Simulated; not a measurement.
# Relaxation: CeSb2Au2

The command:

```bash
dft run input.yaml --threads 1 --pin off --max-ram 2560MiB --backend cpu --events-out ev --progress --plain --runs-dir out
```

The input file (plane waves):

```yaml
crystal:
  lattice:
    - [2.302606, 3.988228, 0.0]
    - [-2.302606, 3.988228, 0.0]
    - [0.0, 0.0, 7.525444]
  atoms:
    - { symbol: Au, position: [0.3333, 0.3334, 0.6297] }
    - { symbol: Au, position: [0.6667, 0.6666, 0.3703] }
    - { symbol: Sb, position: [0.3333, 0.3334, 0.2387] }
    - { symbol: Sb, position: [0.6667, 0.6666, 0.7613] }
    - { symbol: Ce, position: [0.0, 0.0, 0.0] }
  symmetry: { tolerance: 0.0003 }
kpoints:
  mp_grid: { grid: [5, 5, 3], shift: [0, 0, 0] }
magnetization:
  spin_polarized: false
scf:
  occupations: { method: methfessel_paxton, width: 1.0 }
  max_iter: 100
hamiltonian:
  pseudopotentials: { kind: paw }
  xc: r2scan
basis:
  ecutwfc: 500
output:
  forces: true
  stress: true
  eigenvalues: true
relax:
  max_steps: 40
  cell: {}
```

Origin of the cell: a known structure type with other elements, at an estimated volume, so it need not be a known compound.

Output (shortened):

```
Warning: the atoms were moved onto the symmetric positions of the space group found under crystal.symmetry.tolerance 3.0e-4 (fractional; no operation is sought that the atoms, as they stand i […]
The last accepted step is kept in <dir> (removed where the run ends without a failure and the disk answers)
band count auto-derived: 54, from the close of a first SCF at 48 (N_el = 80.0; filled up to band 40; 48 by the electrons, moments and atoms)
Pseudopotentials: kind: paw
Pseudopotential: Au, paw, valence charge 19, recommended cutoff 500 eV (meta_gga), Au.paw
Pseudopotential: Sb, paw, valence charge 15, recommended cutoff 500 eV (meta_gga), Sb.paw
Pseudopotential: Ce, paw, valence charge 12, recommended cutoff 500 eV (meta_gga), Ce.paw
Functional definition: r2SCAN
  exchange = r2scan_x(k0 = k0, k1 = k1, a1 = a1)
  correlation = r2scan_c
Crystal: 5 atoms, lattice volume = 138.217 Å³
[… 14 lines left out …]
Initial density: superposition of atomic densities (chi_scale 0.1, normalization cell, long waves kept (reshape's long-wave potential 0.21 eV rms))
Functional: x = r2scan, c = r2scan; τ floored in thin density (d = 2e-4 eV/Å³)
SCF iter   1: F=—  HF=-45938.031048 eV  Δρ=4.31e-1  dr2=8.32e2  dr2_τ=1.15e1
SCF iter   2: F=—  HF=-45919.932034 eV  S|Δr|=    0.00e0  Δρ=3.03e-1  dr2=1.54e2  dr2_τ=1.32e1
SCF iter   3: F=—  HF=-45919.186627 eV  S|Δr|=    0.00e0  Δρ=1.44e-1  dr2=4.91e1  dr2_τ=7.89e0
SCF iter   4: F=—  HF=-45920.446897 eV  S|Δr|=    0.00e0  Δρ=1.66e-1  dr2=5.72e1  dr2_τ=5.95e0
[… 13 lines left out …]
SCF iter   1: F=—  HF=-45917.004612 eV  Δρ=5.19e-4  dr2=4.30e-4  dr2_τ=6.14e-7
SCF iter   2: F=—  HF=-45917.004595 eV  S|Δr|=    0.00e0  Δρ=7.60e-5  dr2=1.77e-5  dr2_τ=6.60e-6
SCF iter   3: F=—  HF=-45917.004493 eV  S|Δr|=    0.00e0  Δρ=3.56e-5  dr2=2.81e-6  dr2_τ=3.71e-7
SCF iter   4: F=-45917.004492 eV  HF=-45917.004492 eV  S|Δr|=    0.00e0  Δρ=5.15e-6  dr2=6.80e-8  dr2_τ=5.69e-9
relax step   1: F+E_penalty+E_count = -45917.004492 eV  Δ(F+E_penalty+E_count) = +0.000e0 eV  max|allowed force component| = 6.928e-1 eV/Å  Δτ_max = 0.0000 Å  P = -4.648 GPa  Ω = 138.217 Å³ […]
relax step   2: F+E_penalty+E_count = -45917.172918 eV  Δ(F+E_penalty+E_count) = -1.684e-1 eV  max|allowed force component| = 6.435e-1 eV/Å  Δτ_max = 0.1332 Å  P = +3.584 GPa  Ω = 125.215 Å³ […]
relax step   3: F+E_penalty+E_count = -45917.374435 eV  Δ(F+E_penalty+E_count) = -2.015e-1 eV  max|allowed force component| = 4.241e-1 eV/Å  Δτ_max = 0.1674 Å  P = -0.638 GPa  Ω = 130.555 Å³ […]
[… 3 lines left out …]
relax step   7: F+E_penalty+E_count = -45917.573517 eV  Δ(F+E_penalty+E_count) = -3.298e-4 eV  max|allowed force component| = 3.868e-2 eV/Å  Δτ_max = 0.0191 Å  P = -0.405 GPa  Ω = 130.867 Å³ […]
relax step   8: F+E_penalty+E_count = -45917.575484 eV  Δ(F+E_penalty+E_count) = -1.967e-3 eV  max|allowed force component| = 3.679e-3 eV/Å  Δτ_max = 0.0146 Å  P = +0.002 GPa  Ω = 129.977 Å³ […]
relax step   9: F+E_penalty+E_count = -45917.574847 eV  Δ(F+E_penalty+E_count) = +6.367e-4 eV  max|allowed force component| = 3.473e-3 eV/Å  Δτ_max = 0.0000 Å  P = -0.003 GPa  Ω = 129.977 Å³  stress off target by 1.90e-2 GPa […]
SCF 10 converged in 10 iterations: F = -45917.574847 eV  dr2 = 3.16e-11
basis re-selected at this cell: Δ(F+E_penalty+E_count) = +6.367e-4 eV, ΔP = -0.006 GPa vs the last step (what re-selecting the basis moved, of the pressure what is left beyond the Pulay corre […]
SCF converged after 10 iterations
Stability not checked: this state was not tested for a lower state beside it, because cold or Methfessel-Paxton smearing, or corrected tetrahedra, fill the levels in a way that the test cannot read (fill_not_monotonic; […]
Free energy (F): -45917.574847 eV
Harris-Foulkes:  -45917.574847 eV  (|F-HF|=7.28e-12)
Internal energy: -45917.544048 eV  (E = F + TS)
E sigma→0 (E₀):  -45917.567148 eV
[… 22 lines left out …]
  atom   3  Sb     0.000000    -0.000000     0.002375
  atom   4  Sb    -0.000000     0.000000    -0.002375
  atom   5  Ce     0.000000     0.000000     0.000000
  max |Σ_I F_I| component: 1.30e-16 eV/Å
--- Stress (GPa, compression-positive) ---
       -0.014629      -0.000000      -0.000000
       -0.000000      -0.014629       0.000000
       -0.000000       0.000000       0.019001
  P = ⅓ Tr σ = -0.0034 GPa (-0.034 kbar)
--- Relaxed structure (8 steps of the walk, 8 accepted, 1 SCFs on fresh bases) ---
  F+E_penalty+E_count = -45917.574847 eV   max|allowed force component| = 3.473e-3 eV/Å   (the final SCF, on the basis selected at the relaxed cell)
```

Problem. Why shouldn't this run be trusted?

Solution. It holds a smearing of electronvolts: `scf.occupations` typed as { method: methfessel_paxton, width: 1.0 }. The calculation finished and met its thresholds. Its numbers aren't properties of the system.

The run took 78 s on 1 thread of Intel(R) Xeon(R) 6975P-C (Granite Rapids), with other jobs on the host, peak memory 0.93 GiB, from the program's own first density.
